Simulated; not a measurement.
AlSn₂Sb:
```cif
data_Al3Sb3Sn6
_chemical_formula_sum 'Al3 Sb3 Sn6'
_space_group_name_H-M_alt 'R3m :H'
_space_group_IT_number 160
_space_group_name_Hall 'R 3 -2"'
_cell_length_a 4.53479
_cell_length_b 4.53479
_cell_length_c 22.02569
_cell_angle_alpha 90.000
_cell_angle_beta 90.000
_cell_angle_gamma 120.000
loop_
_atom_site_label
_atom_site_type_symbol
_atom_site_symmetry_multiplicity
_atom_site_Wyckoff_symbol
_atom_site_fract_x
_atom_site_fract_y
_atom_site_fract_z
_atom_site_occupancy
Al1 Al 3 a 0.00000 0.00000 0.00829 1
Sb1 Sb 3 a 0.00000 0.00000 0.88383 1
Sn1 Sn 3 a 0.00000 0.00000 0.49353 1
Sn2 Sn 3 a 0.00000 0.00000 0.36431 1
```
(The calculation used a cell of 4 atoms; values per cell refer to that cell.)

Relaxed with r²SCAN.

Q: Tabulate the valence density and the electron localisation function along the shortest Sn–Sn contact (2.85 Å), plane-wave PAW r²SCAN.

A: 

| distance from Sn (Å) | density (e/Å³) | ELF |
|---|---|---|
| 0.28 | 9.78 | 0.00 |
| 0.43 | 6.96 | 0.02 |
| 0.57 | 4.23 | 0.08 |
| 0.71 | 2.15 | 0.19 |
| 0.85 | 0.99 | 0.30 |
| 1.00 | 0.56 | 0.39 |
| 1.14 | 0.43 | 0.51 |
| 1.28 | 0.37 | 0.62 |
| 1.42 | 0.34 | 0.63 |
| 1.57 | 0.34 | 0.50 |
| 1.71 | 0.39 | 0.35 |
| 1.85 | 0.50 | 0.28 |
| 1.99 | 0.94 | 0.24 |
| 2.13 | 2.13 | 0.17 |
| 2.28 | 4.25 | 0.08 |
| 2.42 | 7.00 | 0.02 |
| 2.56 | 9.81 | 0.00 |

The density is the valence pseudo-density with augmentation charge, so density and ELF within about 1 Å of a nucleus are not all-electron values.

The start of the workflow was typed in or built on a structure type; neither database checked (COD, Materials Project) lists it. Whether it is the stable phase at ambient conditions was not checked. The cell was relaxed with r²SCAN under the symmetry of its start; its stability against distortions is not shown here. The volume moved by 33 % from the start of the relaxation. Scalar-relativistic: spin–orbit coupling is off unless named, which matters more the heavier the elements.

Potentials: the earlier of the program's two PAW sets. The files were generated under PBE; for other functionals the program regenerates the frozen cores, and for LDA and PBEsol the local potential too.
